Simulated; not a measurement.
The relaxed structure here is a generated cell of Hf3N4: the first start was made by placing the elements on the sites of a structure type, and the end was not matched to a known phase here, so it may be hypothetical.

One stationary structure of Hf₃N₄. Computed with r2SCAN (plane waves to 500 eV, PAW, scalar-relativistic).

```cif
data_Hf3N4
_chemical_formula_sum 'N4 Hf3'
_space_group_name_H-M_alt 'P 1'
_space_group_IT_number 1
_cell_length_a 4.71018
_cell_length_b 4.71018
_cell_length_c 4.71018
_cell_angle_alpha 109.471
_cell_angle_beta 109.471
_cell_angle_gamma 109.471
loop_
_space_group_symop_operation_xyz
  'x, y, z'
loop_
_atom_site_label
_atom_site_type_symbol
_atom_site_fract_x
_atom_site_fract_y
_atom_site_fract_z
_atom_site_occupancy
N1 N 0.50000 0.50000 0.50000 1
N2 N 0.50000 0.00000 0.00000 1
N3 N 0.00000 0.50000 0.00000 1
N4 N 0.00000 0.00000 0.50000 1
Hf1 Hf 0.00000 0.50000 0.50000 1
Hf2 Hf 0.50000 0.50000 0.00000 1
Hf3 Hf 0.50000 0.00000 0.50000 1
```

Find the space group and the Wyckoff positions (tolerance 0.01 Å).

Space group Im-3m (No. 229); a = b = c = 5.439 Å, α = β = γ = 90.00°

```json
[
 {"atom": "N", "site": "8c", "symmetry": ".-3m", "x": "0.2500", "y": "0.2500", "z": "0.2500"},
 {"atom": "Hf", "site": "6b", "symmetry": "4/mm.m", "x": "0.0000", "y": "0.0000", "z": "0.5000"}
]
```

This is the AFLOW prototype A4B3_cI14_229_c_b (as in Pt3O4).

Give the shortest distances between elements (the closest pairs, up to four, under 3.6 Å).

Hf–N 2.36 Å; N–N 2.72 Å; Hf–Hf 2.72 Å.

Volume per atom: 11.49 Å³
Band gap: zero (metallic)
Density of states at the Fermi level: about 0.50 states/eV/atom (0.05 eV Fermi–Dirac broadening, 12×12×12 k-mesh)

No spin polarisation in the result.

The run could not lose the symmetry of its start: the end is stationary, and may be a saddle point rather than a minimum.

All atoms sit on sites fixed by symmetry, so only the cell could relax.
